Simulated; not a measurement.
Simulated powder pattern, neutron, λ = 1.5401 Å (kinematic, ideal powder, no thermal factors, coherent scattering alone; the 30 strongest lines at most, above 1 %, up to 2θ = 90°):

```tsv
2θ (°)	I/Imax (%)
32.24	100
64.23	93
88.65	64
```

The pattern belongs to a structure relaxed with HSE06 in a plane-wave PAW code.

Question: Pick the material that matches.
A. NaF, rock salt
B. CaO, rock salt
C. KZnF3, cubic perovskite
D. NaH, rock salt

Answer: D, NaH, rock salt

Question: Give the lattice parameters.

Answer: a = 4.804 Å.

Space group Fm-3m (rock salt). The HSE06 relaxation kept the symmetry of its start.

Potentials: the later of the program's two PAW sets.
